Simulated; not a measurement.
How far is this Mg₅Se from the hull?

Level of theory: DFT PBE, scalar-relativistic, plane waves, PAW. All cells share a 420 eV cutoff and Γ-centred k meshes spaced at most about 0.3 Å⁻¹ (about 0.25 or finer for metals, 2π included). No spin polarisation.

Formation energies are uncorrected and refer to the elements' standard structures at the same level.

Temperature and zero-point effects are left out. The reference form of Se is held partly by dispersion forces, which this level lacks.

The competitors are the elements and 3 reference phases of this chemical system (from databases or known types: Mg5Se, MgSe, MgSe2), relaxed at the same level; other known phases may be missing.

The candidate was reached from: random cell.

```cif
data_structure
_symmetry_space_group_name_H-M 'P 1'
_symmetry_Int_Tables_number 1
_cell_length_a 7.0431
_cell_length_b 7.0431
_cell_length_c 7.0431
_cell_angle_alpha 60.000
_cell_angle_beta 60.000
_cell_angle_gamma 60.000
_cell_volume 247.05
loop_
_atom_site_label
_atom_site_type_symbol
_atom_site_fract_x
_atom_site_fract_y
_atom_site_fract_z
_atom_site_occupancy
Mg1 Mg 0.00000 0.00000 0.00000 1
Mg2 Mg 0.81384 0.39539 0.39539 1
Mg3 Mg 0.39539 0.81384 0.39539 1
Mg4 Mg 0.39539 0.39539 0.81384 1
Mg5 Mg 0.39539 0.39539 0.39539 1
Se1 Se 0.25000 0.25000 0.25000 1
```

Task: Into what would it decompose?

Result: Its formation energy is 0.304 eV/atom. The lowest competing mixture at this composition is this:

| phase | space group | source | share of atoms | ΔE_f (eV/atom) |
| --- | --- | --- | --- | --- |
| Mg | - | element | 0.6667 | -0.0019 |
| MgSe | P6_3mc (No. 186) | Materials Project | 0.3333 | -1.261 |

The lowest database cell of Mg (-0.0019) lies slightly below the reference, hence the non-zero entry.

The mixture lies at -0.422 eV/atom, and the candidate lies 0.73 eV/atom above it. The candidate matches no cell in the subsets of the Crystallography Open Database and the Materials Project at hand. A phase this far over the hull is unlikely to be made.
